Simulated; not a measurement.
A starting guess for Li:

```
CELL_PARAMETERS angstrom
     -1.74500     1.74500     1.74500
      1.74500    -1.74500     1.74500
      1.74500     1.74500    -1.74500
ATOMIC_POSITIONS crystal
  Li 0.00000 0.00000 0.00000
```

Question: What pressure does r²SCAN (plane waves, PAW) find here?

Answer: -0.2 GPa.

Question: Cell and atoms are relaxed under the start's symmetry. What changes?

Answer: The volume shrinks by 1.3 % and the energy changes by 0 meV/atom; space group Im-3m. Structure at the end of this first relaxation, on a 13×13×13 k-mesh:
```
CELL_PARAMETERS angstrom
     -1.73738     1.73738     1.73738
      1.73738    -1.73738     1.73738
      1.73738     1.73738    -1.73738
ATOMIC_POSITIONS crystal
  Li 0.00000 0.00000 0.00000
```

Symmetry was held in the r²SCAN relaxation.

Potentials: the later of the program's two PAW sets.
